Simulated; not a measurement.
A 5-atom cell of Na2NiO2 (Immm) from a materials database, relaxed with r2SCAN, was run in a plane-wave code under altered settings. All numbers are computed, without spin polarisation but where a row says otherwise.

```yaml
crystal:
  lattice:
    - [-1.41342, 2.27027, 4.72629]
    - [1.41342, -2.27027, 4.72629]
    - [1.41342, 2.27027, -4.72629]
  atoms:
    - { symbol: Na, position: [0.32284, 0.32284, 0.00000] }
    - { symbol: Na, position: [0.67716, 0.67716, 0.00000] }
    - { symbol: Ni, position: [0.00000, 0.00000, 0.00000] }
    - { symbol: O, position: [0.13105, 0.63105, 0.50000] }
    - { symbol: O, position: [0.86895, 0.36895, 0.50000] }
```

The base run's other keys:
```yaml
kpoints:
  mp_grid: { grid: [6, 6, 6] }
hamiltonian:
  xc: hse06
scf:
  occupations: { method: fixed }
  n_extra_bands: 5
```

It takes 23 iterations with 1177 plane waves at 420 eV and 46 k points, and leaves a mean stress of +0.27 GPa. The gap over this mesh is 3.257 eV. It ran on 4 threads of Arm Neoverse N1 (shared host).

Outcomes, with energy and stress as changes against the base:
```csv
setting,outcome,ΔF (meV/atom),Δ mean stress (GPa),gap on the mesh (eV),iterations,wall time
"PBE hybrid, exx coeff 0.4, omega 0.3 1/Å",converged,–,-1.4,3.900,26,120 s
"scf.exx.q_mesh: [5, 5, 5]",refused,–,–,–,–,0.83 s
scf.occupations: methfessel_paxton 0.2,converged,0.0,0.0,3.257,28,120 s
```
A dash marks a value that wasn't obtained or can't be compared. Stress is positive in compression. The base took 110 s.

- PBE hybrid, exx coeff 0.4, omega 0.3 1/Å. That is 40 % exact exchange, screened with ω = 0.3 1/Å, against HSE06's 25 % screened at 0.208 1/Å. The mean stress moves by -1.4 GPa and the gap on the mesh by +0.643 eV (to 3.900). Totals of different functionals aren't comparable.
- scf.exx.q_mesh: [5, 5, 5]. The program doesn't start. Error: invalid value for `scf.exx.q_mesh`: must divide elementwise kpoints.mp_grid.grid

Within 1 meV an atom, 0.1 GPa and 0.005 eV of the base stay: scf.occupations: methfessel_paxton 0.2.

The program warns that its thresholds are loose for a hybrid's stress.
